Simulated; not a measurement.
AlO2:
Space group Pnma (No. 62); a = 9.3138 Å, b = 2.8877 Å, c = 4.7343 Å, α = 90.00°, β = 90.00°, γ = 90.00°

```
atom  site  symmetry       x       y       z
----  ----  --------  ------  ------  ------
Al      4c       .m.  0.1630  0.2500  0.9505
O       4c       .m.  0.0314  0.7500  0.1541
O       4c       .m.  0.2732  0.2500  0.2605
```
The run is spin-polarised.

Relaxed at zero pressure with DFT-r²SCAN with PAW potentials.

The volume is raised by 9 % and shape and atoms relax at that volume. What pressure results, and how do the axes share the change?

-10.0 GPa; a 1.8 %, b 2.3 %, c 4.6 %; the energy rises by 31 meV/atom.

The gap sampled on the k-mesh is 0.62 eV before. And after?

1.15 eV.

Give the new structure.


Space group Pnma (No. 62); a = 9.4836 Å, b = 2.9554 Å, c = 4.9520 Å, α = β = γ = 90.00°

```
atom  site  symmetry       x       y       z
----  ----  --------  ------  ------  ------
Al      4c       .m.  0.1670  0.2500  0.9674
O       4c       .m.  0.0245  0.7500  0.1469
O       4c       .m.  0.2659  0.2500  0.2866
```

The phase is kept; no other phase was compared at this pressure.

The workflow started from a Materials Project entry (that database holds measured and hypothetical structures alike); the Crystallography Open Database copy checked does not list it. Its standing as an ambient phase is unchecked. Symmetry was held in the r²SCAN relaxation; its stability against distortions is not shown here. The final state is ferromagnetic, chosen from 4 collinear starts compared on coarse meshes (ties went to the first, and starts can fall back to one state), not a proven ground state. Other orbital occupations within this spin state were not tried. No Hubbard U is applied.

Potentials: the later of the program's two PAW sets.
